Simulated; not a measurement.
# Energy landscape near a RbBi structure

All numbers below come from DFT PBEsol, scalar-relativistic, plane waves, PAW.

Settings: cutoff 420 eV, Γ-centred mesh 8×8×10 on the computed 2-atom cell, Gaussian smearing of 0.10 eV; no spin polarisation.

Reference cell:

```yaml
crystal:
  lattice:
    - [4.68527, 0.00000, 0.00000]
    - [0.00000, 4.68527, 0.00000]
    - [0.00000, 0.00000, 3.85888]
  atoms:
    - { symbol: Rb, position: [0.50000, 0.50000, 0.50000] }
    - { symbol: Bi, position: [0.00000, 0.00000, 0.00000] }
```

Each variant moves atoms of this cell by the vectors given, if any (Å), and then applies a symmetric strain (tensor components, Cartesian axes). The reference cell isn't relaxed at this level. Energies are per atom at zero smearing, counted from the lowest variant. Pressure is positive in compression.

1. strain (xx yy zz yz xz xy, %) -0.93 -0.93 -2.07 1.27 -1.27 2.00; moves: Rb1 (-0.055, 0.055, 0.063); Bi2 (0.055, -0.055, -0.063)
2. strain (xx yy zz yz xz xy, %) 5.79 3.37 -4.04 0.00 -6.00 0.00; moves: Rb1 (-0.007, 0.000, -0.150); Bi2 (0.007, 0.000, 0.150)
3. strain (xx yy zz yz xz xy, %) 1.60 1.60 -4.40 0.00 0.00 0.00; moves: Rb1 (0.000, 0.000, 0.150); Bi2 (0.000, 0.000, -0.150)

```json
{"variant": "1", "ΔE (meV/atom)": "?", "P (GPa)": "?", "largest force (eV/Å)": "?", "gap on mesh (eV)": "?", "space group": "?"}
{"variant": "2", "ΔE (meV/atom)": "34.2", "P (GPa)": "-1.89", "largest force (eV/Å)": "0.22", "gap on mesh (eV)": "0", "space group": "Pm"}
{"variant": "3", "ΔE (meV/atom)": "0.0", "P (GPa)": "-1.38", "largest force (eV/Å)": "0.25", "gap on mesh (eV)": "0", "space group": "P4mm"}
```

Task: Give the withheld rows.

Result:
```csv
variant,ΔE (meV/atom),P (GPa),largest force (eV/Å),gap on mesh (eV),space group
1,17.7,-0.89,0.31,0,Cm
```

Spin-orbit coupling is left out, which matters for the bands of heavy elements.

Time and hardware: 3 timed runs behind this (PBEsol single point; inputs of 2 atoms) needed 15 to 52 s of wall time each, on one thread (processor not recorded). Launch command: `dft run input.yaml --threads 1 --pin off --max-ram 1331MiB --backend cpu --events-out ev --progress --plain --runs-dir out`. The program was a development build.
